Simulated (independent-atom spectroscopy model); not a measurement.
CeAl₂Zn₂: photoelectron survey

Material: CeAl₂Zn₂, density 5.606 g/cm³ (from a DFT-relaxed cell). Simulated without chemical shifts from Dirac-Slater cross sections, dipole angular factors and TPP-2M paths; analyser transmission is flat. The TPP-2M gap parameter is set to 0, which shortens the paths if the solid is an insulator. Listed are full shells bound by more than 14 eV, with kinetic energy above 150 eV and area above 1 % of the strongest (a doublet is listed only if both partners pass the cuts on binding and kinetic energy, and then whole if its stronger partner passes 1 %); Auger lines and the 2s levels of N, O and F are left out, and shallow levels are bands in real solids.

Conditions: photon energy 1486.7 eV, 90° between source and analyser.

```tsv
binding energy (eV)	assignment	relative intensity
17.0	Ce 5p3/2	3.1
19.8	Ce 5p1/2	1.6
37.8	Ce 5s	1.6
72.6	Al 2p	5.8
88.6	Zn 3p3/2	22.7
91.4	Zn 3p1/2	11.8
109.0	Ce 4d	40.6
117.8	Al 2s	9.8
139.8	Zn 3s	13.4
206.5	Ce 4p3/2	17.7
223.2	Ce 4p1/2	8.5
291.0	Ce 4s	7.2
883.8	Ce 3d5/2	88.2
902.4	Ce 3d3/2	59.2
1021.8	Zn 2p3/2	100.0
1044.9	Zn 2p1/2	49.7
1187.0	Ce 3p3/2	24.5
1196.2	Zn 2s	25.6
1274.0	Ce 3p1/2	8.8
```
